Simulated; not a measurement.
**Fields on a plane of TiPbO3 (cubic perovskite)**

```yaml
crystal:
  lattice:
    - [3.96654, 0.00000, 0.00000]
    - [0.00000, 3.96654, 0.00000]
    - [0.00000, 0.00000, 3.96654]
  atoms:
    - { symbol: Pb, position: [0.00000, 0.00000, 0.00000] }
    - { symbol: Ti, position: [0.50000, 0.50000, 0.50000] }
    - { symbol: O, position: [0.00000, 0.50000, 0.50000] }
    - { symbol: O, position: [0.50000, 0.50000, 0.00000] }
    - { symbol: O, position: [0.50000, 0.00000, 0.50000] }
```

The slice is a {110} plane (indices of the conventional cell) through the point (0.500, 0.000, 0.500) (fractional), spanned by u = [100] and v = [011] in vectors of this cell: u (3.97 Å) and v (5.61 Å, at 90° to u). It covers one period; positions are fractions (u, v).

Atoms on it: O at (0.00, 0.50); O at (0.00, 0.00).

All values below come from PBE (plane waves to 420 eV, PAW, scalar-relativistic). k mesh 8×8×8. Inside the PAW spheres the values are not all-electron values, and peaks at nuclei hang on which shells count as valence. Spin-orbit coupling is left out, though Pb is heavy. The PAW data are the program's earlier set. This is a high-temperature form of TiPbO3. TiPbO3 is run without spin polarisation. TiPbO3 was relaxed with its symmetry unable to fall.

```
v \ u  0.00  0.14  0.29  0.43  0.57  0.71  0.86
-----  ----  ----  ----  ----  ----  ----  ----
0.90   0.82  0.77  0.14  0.05  0.05  0.14  0.77
0.80   0.27  0.16  0.07  0.10  0.10  0.07  0.16
0.70   0.27  0.16  0.07  0.10  0.10  0.07  0.16
0.60   0.82  0.77  0.14  0.05  0.05  0.14  0.77
0.50      x  0.81  0.34  0.03  0.03  0.34  0.81
0.40   0.82  0.77  0.14  0.05  0.05  0.14  0.77
0.30   0.27  0.16  0.07  0.10  0.10  0.07  0.16
0.20   0.27  0.16  0.07  0.10  0.10  0.07  0.16
0.10   0.82  0.77  0.14  0.05  0.05  0.14  0.77
0.00      x  0.81  0.34  0.03  0.03  0.34  0.81
```

Values: electron localisation function (ELF). Points within 0.4 Å of a nucleus are blanked (x), as the pseudised field means little there.

```
v \ u  0.00  0.14  0.29  0.43  0.57  0.71  0.86
-----  ----  ----  ----  ----  ----  ----  ----
0.90    0.4  -0.1  -0.9  -1.1  -1.1  -0.9  -0.1
0.80   -0.6  -0.8  -1.0  -0.8  -0.8  -1.0  -0.8
0.70   -0.6  -0.8  -1.0  -0.8  -0.8  -1.0  -0.8
0.60    0.4  -0.1  -0.9  -1.1  -1.1  -0.9  -0.1
0.50    0.9   0.3  -0.8  -1.3  -1.3  -0.8   0.3
0.40    0.4  -0.1  -0.9  -1.1  -1.1  -0.9  -0.1
0.30   -0.6  -0.8  -1.0  -0.8  -0.8  -1.0  -0.8
0.20   -0.6  -0.8  -1.0  -0.8  -0.8  -1.0  -0.8
0.10    0.4  -0.1  -0.9  -1.1  -1.1  -0.9  -0.1
0.00    0.9   0.3  -0.8  -1.3  -1.3  -0.8   0.3
```

Values: log₁₀ of the valence density in e/Å³. The scale is logarithmic, as a density can span decades between atoms and voids.
